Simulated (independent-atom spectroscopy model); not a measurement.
CaGa: ion backscattering

Material: CaGa, density 3.499 g/cm³ (from a DFT-relaxed cell). Calculated for a thin film: kinematic factor at the mean atomic weight, Rutherford cross section in the laboratory frame with L'Ecuyer screening, area = atoms × cross section. Energy loss, isotope splitting and nuclear resonances are left out, resolution is ideal, and atoms about as light as the ion give no peak.

Conditions: 0.3 MeV ¹H ions, scattering angle 160°.

```tsv
energy (keV)	assignment	relative intensity	kinematic factor	cross section (b/sr)
272.1	Ca	41.9	0.9071	6.06
283.6	Ga	100.0	0.9455	14.5
```

Q: How do the shares of the listed intensity compare with the atomic fractions?

A: Ga: 70.5 % of the intensity, 50.0 % of the atoms; Ca: 29.5 % of the intensity, 50.0 % of the atoms. The Rutherford cross section grows roughly as Z².
